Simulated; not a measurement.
InSb in space group P3_121 (No. 152; In on 3a, Sb on 3b), PBEsol in a plane-wave PAW code, all energies at zero smearing, with the estimated change up to a 700 eV cutoff added, with one set of potentials and settings (totals compare only within such a set). Cell of 6 atoms (3 In, 3 Sb): -35800.846 eV.

| element | reference phase | E (eV/atom) |
|---|---|---|
| In | I4/mmm, 1 atoms in the cell | -5525.4724 |
| Sb | R-3m, 2 atoms in the cell | -6408.1643 |

Formation energy per atom, worked out: (-35800.846 − 3×(-5525.4724) − 3×(-6408.1643))/6 = 0.011 eV/atom (1 kJ per mol of atoms), at 0 K, without zero-point energy or fitted corrections.

The start of the workflow was typed in or built on a structure type; neither database checked (COD, Materials Project) lists it. It is not the phase usual at ambient conditions (space group No. 216). Symmetry was held in the PBEsol relaxation; its stability against distortions is not shown here. The references are the lowest solids computed at this level, not always the standard phases. Spin–orbit coupling is left out wherever it is not named.

Potentials: the earlier of the program's two PAW sets. The files were generated under PBE; for other functionals the program regenerates the frozen cores, and for LDA and PBEsol the local potential too.
